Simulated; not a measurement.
BeO in space group P6_3mc (No. 186; Be on 2a, Be on 2b, O on 2a, O on 2b) at seven volumes, PBE (plane waves, PAW), shape and atoms relaxed at each. One row is withheld.

| V (Å³/atom) | P (GPa) | gap on the k-mesh (eV) |
|---|---|---|
| 6.376 | ? | ? |
| 6.586 | 14.51 | 7.93 |
| 6.797 | 6.74 | 7.74 |
| 7.007 | -0.01 | 7.42 |
| 7.217 | -5.86 | 7.12 |
| 7.427 | -10.94 | 6.84 |
| 7.637 | -15.36 | 6.57 |

### Question
Fit the shown pressures and predict the withheld one.

### Answer
P = (3/2)B₀(x^(7/2) − x^(5/2))[1 + (3/4)(B′ − 4)(x − 1)] with x = (V₀/V)^(2/3). Least squares on the six rows gives V₀ = 7.007 Å³/atom, B₀ = 209 GPa, B′ = 3.68. At V = 6.376, x = 1.0649 and P = 23.45 GPa. The run itself gave 23.49 GPa.

### Question
Do the same for the gap.

### Answer
A parabola in y = ln(V/V₀) gives E_g = 7.42 + (-9.2)y + (-10)y² eV; at y = -0.0944 that is 8.20 eV. The run gave 8.02 eV, so one smooth curve does not hold; the edges may move to other bands or points.

A made-up cell: these elements were put on the sites of a structure type. Its sites differ from those of the usual phase in this space group: another stacking or structure type. Symmetry was held in the PBE relaxation; phonons on a q-mesh show no instability.

Potentials: the later of the program's two PAW sets.
